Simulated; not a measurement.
Input file for the program (the run started spin-polarised, from site moments not shown here, and ended ferrimagnetic):

Input:
```yaml
crystal:
  lattice:
    - [5.0028015894, 0.0, 0.0]
    - [-2.5014007947, 4.3325532666, 0.0]
    - [0.0, 0.0, 7.8894680708]
  atoms:
    - { symbol: Mn, position: [0.8365121432, 0.6730242864, 0.5] }
    - { symbol: Mn, position: [0.8365121432, 0.1634878568, 0.5] }
    - { symbol: Mn, position: [0.3269757136, 0.1634878568, 0.5] }
    - { symbol: Mn, position: [0.496839959, 0.503160041, 0.0] }
    - { symbol: Mn, position: [0.006320082, 0.503160041, 0.0] }
    - { symbol: Mn, position: [0.496839959, 0.993679918, 0.0] }
    - { symbol: Mn, position: [0.6666666667, 0.3333333333, 0.7499932851] }
    - { symbol: Mn, position: [0.6666666667, 0.3333333333, 0.2500067149] }
    - { symbol: Nb, position: [0.0, 0.0, 0.1896711929] }
    - { symbol: Nb, position: [0.0, 0.0, 0.8103288071] }
    - { symbol: Nb, position: [0.3333333333, 0.6666666667, 0.6898411337] }
    - { symbol: Nb, position: [0.3333333333, 0.6666666667, 0.3101588663] }
kpoints:
  mp_grid: { grid: [10, 10, 5] }
  band_path:
    path:
      - [[0.0, 0.0, 0.0], [0.5, 0.0, 0.0], [0.3333333333, 0.3333333333, 0.0], [0.0, 0.0, 0.0], [0.0, 0.0, 0.5], [0.5, 0.0, 0.5], [0.3333333333, 0.3333333333, 0.5], [0.0, 0.0, 0.5]]  # Γ-M-K-Γ-A-L-H-A
      - [[0.5, 0.0, 0.5], [0.5, 0.0, 0.0]]  # L-M
      - [[0.3333333333, 0.3333333333, 0.5], [0.3333333333, 0.3333333333, 0.0]]  # H-K
    npoints: 12
hamiltonian:
  xc: r2scan
  pseudopotentials: { kind: paw }
magnetization: { spin_polarized: true }
scf:
  n_extra_bands: 37
  convergence: { dr2_threshold: 0.0000000001 }
  occupations: { method: gaussian, width: 0.1 }
checkpoint: { write: metal.run }
output:
  forces: true
  stress: true
  eigenvalues: true
  cutoff_correction: 700 eV
  dos:
    e_range: [-15.0, 12.0]
    de: 0.05
    nscf_kmesh: { grid: [14, 14, 8] }
    projected: { site_lists: { cell: [Mn, Nb] } }
```

Output (shortened):

```
Pseudopotential: Mn, paw, valence charge 15
Pseudopotential: Nb, paw, valence charge 13
Functional definition: r2SCAN
Crystal: 12 atoms, lattice volume = 171.003 Å³
Basis set: ecut = 500 eV, 4307 PW (Γ), exchange–correlation on 160×160×240 points (64 copies of the dense FFT grid, shifted against one another)
Bands: 123, of which v1, the nominal top of the filled ones, is band 86 counted from 1 (85 counted from 0)
Symmetry: 12 space group operations
Space group: P-6m2 (ITA 187), of the structure as read, at distance tolerance 5.6e-5 Å
k-points: 42 of 500 (time reversal used)
SCF iter   1: F=—  HF=-49488.810964 eV  |F-HF|=—  |Δ(HF+E_count)|=         —  Δρ=5.53e-2 (↑5.33e-2 ↓5.53e-2)  dr2=2.14e1  dr2_τ=1.40e-1  dr2_m=2.53e-1  M=8.080 μB ∫|m|=22.276 μB  β_m=1.00  ethr=3.10e-3  ⟨swp⟩=4.5  Hψ=31331  notcnv=0  defer=386
Mixer restart at iter 1: flushing history
preconditioner: auto → Kerker (q_TF=auto, 2.731 Å⁻¹)
spin=Collinear: Kerker preconditioning applied to the charge; magnetization (m = ρ↑ − ρ↓) channel mixes plain (no charge-response kernel on spin).
SCF iter   2: F=—  HF=-49484.617703 eV  |F-HF|=—  |Δ(HF+E_count)|=    4.19e0  Δρ=3.38e-2 (↑3.38e-2 ↓3.37e-2)  dr2=1.42e1  dr2_τ=4.99e-2  dr2_m=1.48e-1  M=7.753 μB ∫|m|=23.184 μB  β_m=1.00  ethr=3.10e-3  ⟨swp⟩=2.4  Hψ=15794  notcnv=0  defer=2201  κ⁻¹=1.0e0(r=1)…
SCF iter   3: F=—  HF=-49485.740769 eV  |F-HF|=—  |Δ(HF+E_count)|=    1.12e0  Δρ=2.66e-2 (↑2.66e-2 ↓2.55e-2)  dr2=1.09e1  dr2_τ=1.70e-2  dr2_m=6.19e-3  M=7.517 μB ∫|m|=23.527 μB  β_m=1.00  ethr=3.10e-3  ⟨swp⟩=2.0  Hψ=11322  notcnv=0  defer=2198  κ⁻¹=8.0e-2(r=2)
SCF iter   4: F=—  HF=-49486.445019 eV  |F-HF|=—  |Δ(HF+E_count)|=   7.04e-1  Δρ=1.16e-2 (↑1.15e-2 ↓1.16e-2)  dr2=2.53e0  dr2_τ=9.93e-3  dr2_m=2.47e-3  M=7.288 μB ∫|m|=23.668 μB  β_m=1.00  ethr=3.10e-3  ⟨swp⟩=3.0  Hψ=16109  notcnv=0  defer=2220  κ⁻¹=3.8e-2(r=3)
SCF iter   5: F=—  HF=-49485.439248 eV  |F-HF|=—  |Δ(HF+E_count)|=    1.01e0  Δρ=7.69e-3 (↑7.38e-3 ↓7.69e-3)  dr2=2.28e-1  dr2_τ=7.22e-3  dr2_m=4.16e-3  M=7.389 μB ∫|m|=23.546 μB  β_m=1.00  ethr=1.47e-3  ⟨swp⟩=3.1  Hψ=15078  notcnv=0  defer=2189  κ⁻¹=3.6e-3(r=4)
SCF iter   6: F=—  HF=-49486.406093 eV  |F-HF|=—  |Δ(HF+E_count)|=         —  Δρ=4.13e-3 (↑2.70e-3 ↓4.13e-3)  dr2=2.23e-2  dr2_τ=7.60e-4  dr2_m=1.18e-2  M=7.866 μB ∫|m|=23.837 μB  β_m=1.00  ethr=1.33e-4  ⟨swp⟩=2.8  Hψ=19264  notcnv=0  defer=2194
Mixer restart at iter 6: flushing history
SCF iter   7: F=—  HF=-49486.430093 eV  |F-HF|=—  |Δ(HF+E_count)|=   2.40e-2  Δρ=3.06e-3 (↑1.87e-3 ↓3.06e-3)  dr2=2.97e-2  dr2_τ=3.27e-4  dr2_m=3.05e-3  M=8.002 μB ∫|m|=23.931 μB  β_m=1.00  ethr=1.30e-5  ⟨swp⟩=1.1  Hψ=10783  notcnv=0  defer=2189  κ⁻¹=1.0e0(r=1)
SCF iter   8: F=—  HF=-49486.443302 eV  |F-HF|=—  |Δ(HF+E_count)|=   1.32e-2  Δρ=2.76e-3 (↑1.74e-3 ↓2.76e-3)  dr2=2.88e-2  dr2_τ=2.37e-4  dr2_m=2.45e-3  M=8.066 μB ∫|m|=23.982 μB  β_m=1.00  ethr=1.30e-5  ⟨swp⟩=1.0  Hψ=10332  notcnv=0  defer=2189  κ⁻¹=3.8e-2(r=2)
SCF iter  31: F=-49486.483425 eV  HF=-49486.483425 eV  |F-HF|=0.00e0  |Δ(HF+E_count)|=  1.46e-11  Δρ=5.45e-8 (↑5.45e-8 ↓4.38e-8)  dr2=2.00e-11  dr2_τ=1.42e-13  dr2_m=1.06e-12  M=8.599 μB ∫|m|=24.308 μB  ethr=1.00e-12  ⟨swp⟩=10.1  Hψ=48148  notcnv=0
SCF 1 converged in 31 iterations: F = -49486.483425 eV  dr2 = 2.00e-11
Stability not checked (another_mixer)
NSCF: frozen V_eff on 111 k-points
NSCF: frozen V_eff on 120 k-points
SCF converged after 31 iterations
Magnetization: 8.5986 μB (90.2993 up, 81.7007 down)
Absolute magnetization: 24.3081 μB (∫|ρ↑−ρ↓|, with the PAW one-centre terms)
Spin contamination: 6.2753 ħ² per cell (⟨S²⟩ above its minimum at these occupations)
Per-site moments (μB) at R_I (Å): [(2.608012362436724, 1.0121479209453126), (2.6080123624367255, 1.0121479209453126), (2.608012362436724, 1.0121479209453126), (2.606121012607602, 1.012264118378853), (2.6061210126076, 1.012264118378853), (2.6061210126075998, …
Free energy (F): -49486.483425 eV
Harris-Foulkes:  -49486.483425 eV  (|F-HF|=0.00e0)
Internal energy: -49486.426225 eV  (E = F + TS)
E sigma→0 (E₀):  -49486.454825 eV
Entropy (-TS):   -0.057200 eV (-4.767 meV/atom)
Estimated correction to a cutoff of 700 eV: -0.029347 eV
Fermi energy:    17.787348 eV
--- Per-component energies (eV) ---
  E_band       = -2060.773042
  E_kinetic    = 4002.266203
  E_local      = -17847.479660  (includes V_loc(G=0)·N_el)
  E_nonlocal   = 2403.407731
  E_hartree    = 7199.145859
  E_xc         = -1562.464852
  E_vxc        = -2248.307385  (∫ρ·V_xc dr)
  E_paw        = -22824.856950  (= ΣΔE_a)
  E_vpaw       = -2917.654565  (= ΣTr[D̂ρ^β])
  E_aug_tail   = -0.000018  (compensation charges beyond the density's cutoff)
  E_vtau       = 148.702797  (kinetic-family band-sum trace: ∫τ·v_τ [+ j·A + Jᵃ·Aᵃ] dr)
  E_ewald      = -20853.410470
  E_core_change = -3.034068  (= ΣΔE_core)
  E_smearing   = -0.057200  (= −TS)
  E_closure    =  0.000000  (closes the sum)
  Σ components = -49486.483425   (vs F -49486.483425, Δ=0.00e0)
  [band-id]    e_kinetic+e_local+e_nonlocal+2·e_hartree+e_vxc+e_vpaw+e_augmentation_tail+e_vtau = -2060.773180   (vs E_band -2060.773042, Δ=-1.38e-4)
--- Forces (eV/Å), atoms counted from 1 ---
  atom   1  Mn     0.00000000     0.00519681     0.00000000
  atom   2  Mn     0.00450057    -0.00259841     0.00000000
  atom   3  Mn    -0.00450057    -0.00259841     0.00000000
  atom   4  Mn    -0.00465832     0.00268948     0.00000000
  atom   5  Mn     0.00465832     0.00268948     0.00000000
  atom   6  Mn     0.00000000    -0.00537896     0.00000000
  atom   7  Mn     0.00000000     0.00000000    -0.00009871
  atom   8  Mn     0.00000000     0.00000000     0.00009871
  atom   9  Nb     0.00000000     0.00000000     0.00935164
  atom  10  Nb     0.00000000     0.00000000    -0.00935164
  atom  11  Nb     0.00000000     0.00000000     0.00850477
  atom  12  Nb     0.00000000     0.00000000    -0.00850477
  max |Σ_I F_I| component: 1.31e-17 eV/Å
--- Stress (GPa, compression-positive) ---
       -0.028244       0.000000       0.000000
        0.000000      -0.028244       0.000000
        0.000000       0.000000      -0.005629
  P = ⅓ Tr σ = -0.0207 GPa (-0.207 kbar)
--- Band table (eV; the first three rows and the last of 84) ---
  k-point 0 ↑: bands = ["-66.2429", "-66.2412", "-66.1727", "-66.1727", "-66.1712", "-66.1712", "-62.7807", "-62.7799", "-38.7224", "-38.6927", "-38.6409", "-38.6088", "-33.8946", "-33.8841", "-33.7872", "-33.7703", "-33.7586", "-33.7586", "-33.7568", …
  k-point 1 ↑: bands = ["-66.2429", "-66.2412", "-66.1727", "-66.1727", "-66.1712", "-66.1712", "-62.7806", "-62.7800", "-38.7203", "-38.6970", "-38.6364", "-38.6111", "-33.8937", "-33.8852", "-33.7855", "-33.7718", "-33.7586", "-33.7586", "-33.7569", …
  k-point 2 ↑: bands = ["-66.2429", "-66.2413", "-66.1727", "-66.1727", "-66.1712", "-66.1712", "-62.7804", "-62.7802", "-38.7145", "-38.7059", "-38.6268", "-38.6175", "-33.8913", "-33.8879", "-33.7812", "-33.7758", "-33.7586", "-33.7586", "-33.7569", …
  k-point 41 ↓: bands = ["-66.4766", "-66.4764", "-62.4817", "-62.4806", "-62.4619", "-62.4606", "-62.4333", "-62.4321", "-38.9795", "-38.9730", "-38.9425", "-38.9357", "-33.9555", "-33.9551", "-33.9277", "-33.9274", "-33.9267", "-33.9265", "-30.1600", …
```

Cost: very roughly 40 core-minutes on shared cores.

Space group P6_3/mmc. The first step of the workflow began from a Materials Project structure, measured or hypothetical; the Crystallography Open Database copy checked does not list it. Whether it is the stable phase at ambient conditions was not checked. The cell was relaxed with r²SCAN under the symmetry of its start, as lowered by the spin order; whether a distortion lowers the energy is not shown. The final state is ferrimagnetic, chosen from 3 collinear starts compared on coarse meshes (ties went to the first, and starts can fall back to one state), not a proven ground state. Other orbital occupations within this spin state were not tried. For itinerant 3d metals, meta-GGAs of the SCAN family and hybrids are commonly reported to give too large moments. Point labels and valley counts follow the cell and symmetry of the run, lower than the named group. Scalar-relativistic: spin–orbit coupling is off unless named, which matters more the heavier the elements.

Potentials: the later of the program's two PAW sets.

The program is a plane-wave DFT code.
